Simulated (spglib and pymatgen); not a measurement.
Space group Fm-3m (No. 225); a = 7.2660 Å, b = 7.2660 Å, c = 7.2660 Å, α = 90.00°, β = 90.00°, γ = 90.00°

| atom | site | symmetry | x | y | z |
|---|---|---|---|---|---|
| Na | 8c | -43m | 0.2500 | 0.2500 | 0.2500 |
| Te | 4a | m-3m | 0.0000 | 0.0000 | 0.0000 |

### Question
How many optical modes are there at Γ, of which symmetry, and which show in IR and Raman spectra?

### Answer
Point group m-3m, 3 atoms in the primitive cell, 9 modes. Γ = T2g + 2T1u. Acoustic: T1u. IR active: T1u. Raman active: T2g. Silent: none. (Labels as in phonopy's character tables, standard setting.)

### Question
Which tensor components does the point group allow?

### Answer
| Quantity | Result |
|---|---|
| Point group | m-3m |
| Centre of inversion | yes |
| Chiral (Sohncke) group | no |
| Spontaneous polarisation | forbidden |
| Dielectric tensor | 1 independent; non-zero ε11, ε22, ε33 |
| Piezoelectric tensor | all zero |
| Elastic tensor | 3 independent; non-zero C11, C12, C13, C22, C23, C33, C44, C55, C66 |

(Cartesian frame: a along x, b in the xy plane; Voigt indices.)

Coordinates from mp-2784 of the Materials Project (computed, not measured). Worked out with spglib and pymatgen to 0.01 Å.
